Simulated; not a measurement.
# How far is this Te3Pb from the hull?

Computed with an electronic-structure code, DFT PBE, scalar-relativistic, plane waves, PAW. All cells share a 420 eV cutoff and Γ-centred k meshes spaced at most about 0.3 Å⁻¹ (about 0.25 or finer for metals, 2π included). No spin polarisation.

The zero of energy is the elements' standard structures at the same level; no fitted shifts are applied.

These are static total energies at zero pressure. Spin–orbit coupling, which can matter for Pb and Te, is left out. The reference form of Te is held partly by dispersion forces, which this level lacks.

The competitors are the elements and 1 reference phase of this chemical system (from databases or known types: TePb), relaxed at the same level; other known phases may be missing.

The candidate was reached from: Zn3Cu type (P6_3/mmc).

```cif
data_structure
_symmetry_space_group_name_H-M 'P6_3/mmc'
_symmetry_Int_Tables_number 194
_cell_length_a 6.8766
_cell_length_b 6.8766
_cell_length_c 6.0096
_cell_angle_alpha 90.000
_cell_angle_beta 90.000
_cell_angle_gamma 120.000
_cell_volume 246.11
loop_
_atom_site_label
_atom_site_type_symbol
_atom_site_symmetry_multiplicity
_atom_site_Wyckoff_symbol
_atom_site_fract_x
_atom_site_fract_y
_atom_site_fract_z
_atom_site_occupancy
Te1 Te 6 h 0.17547 0.35094 0.25000 1
Pb1 Pb 2 d 0.33333 0.66667 0.75000 1
```

Task: Into what would it decompose?

Result: Its formation energy is 0.132 eV/atom. The lowest competing mixture at this composition is this:

| phase | space group | source | share of atoms | ΔE_f (eV/atom) |
| --- | --- | --- | --- | --- |
| Te | - | element | 0.5000 | 0.000 |
| TePb | Fm-3m (No. 225) | textbook type | 0.5000 | -0.408 |

The mixture lies at -0.204 eV/atom, and the candidate lies 0.34 eV/atom above it. The candidate matches no cell in the subsets of the Crystallography Open Database and the Materials Project at hand. A phase this far over the hull is unlikely to be made. It has the Ni3Sn (D0_19) type.
